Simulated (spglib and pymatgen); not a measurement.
Data:

```yaml
crystal:
  lattice:
    - [-1.99753, 1.99753, 8.62274]
    - [1.99753, -1.99753, 8.62274]
    - [1.99753, 1.99753, -8.62274]
  atoms:
    - { symbol: Zr, position: [0.11879, 0.11879, 0.00000] }
    - { symbol: Zr, position: [0.88121, 0.88121, 0.00000] }
    - { symbol: Al, position: [0.00000, 0.50000, 0.50000] }
    - { symbol: Al, position: [0.50000, 0.00000, 0.50000] }
    - { symbol: Al, position: [0.25000, 0.75000, 0.50000] }
    - { symbol: Al, position: [0.75000, 0.25000, 0.50000] }
    - { symbol: Al, position: [0.37471, 0.37471, 0.00000] }
    - { symbol: Al, position: [0.62529, 0.62529, 0.00000] }
```

Reduce this cell to its standard setting and name the space group.

Tetragonal, point group 4/mmm, Pearson symbol tI16; the primitive cell holds 8 atoms. Sites, in one of the equivalent choices of origin:

Space group I4/mmm (No. 139); a = b = 3.9951 Å, c = 17.2455 Å, α = β = γ = 90.00°

```
atom  site  symmetry       x       y       z
----  ----  --------  ------  ------  ------
Zr      4e       4mm  0.0000  0.0000  0.1188
Al      4c      mmm.  0.0000  0.5000  0.0000
Al      4d      -4m2  0.0000  0.5000  0.2500
Al      4e       4mm  0.0000  0.0000  0.3747
```

Structure: Materials Project mp-395, relaxed with DFT. Worked out with spglib and pymatgen to 0.01 Å.
